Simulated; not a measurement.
CsPbBr$_{3}$ in space group Pnma (No. 62; Pb on 4a, Cs on 4c, Br on 8d, Br on 4c) under volume change, plane-wave PAW PBE, shape and atoms relaxed at each volume.

```csv
V (Å³/atom),E − E(relaxed) (meV/atom),P (GPa),gap on the k-mesh (eV)
38.149,20.2,1.78,2.04
39.407,___,___,___
40.664,___,___,___
41.922,0.0,0.00,2.12
43.180,1.9,-0.48,2.15
44.437,7.2,-0.87,2.17
45.695,15.4,-1.21,2.19
```

### Question
Complete the blanks.

### Answer

- 40.664, E − E(relaxed) (meV/atom): 2.1
- 40.664, P (GPa): 0.55
- 40.664, gap on the k-mesh (eV): 2.09
- 39.407, E − E(relaxed) (meV/atom): 8.7
- 39.407, P (GPa): 1.15
- 39.407, gap on the k-mesh (eV): 2.06

### Question
What does a third-order Birch–Murnaghan fit give for V₀, B₀ and B′?

### Answer
V₀ = 41.95 Å³/atom, B₀ = 16.4 GPa, B′ = 3.1.

### Question
How does the gap respond to pressure near equilibrium?

### Answer
dE_g/d ln V ≈ 0.9 eV, so dE_g/dP = −(dE_g/d ln V)/B₀ ≈ -55 meV/GPa (for the gap sampled on this mesh).

The cell was relaxed with PBE under the symmetry of its start. Spin–orbit coupling is left out wherever it is not named.

Potentials: the later of the program's two PAW sets.
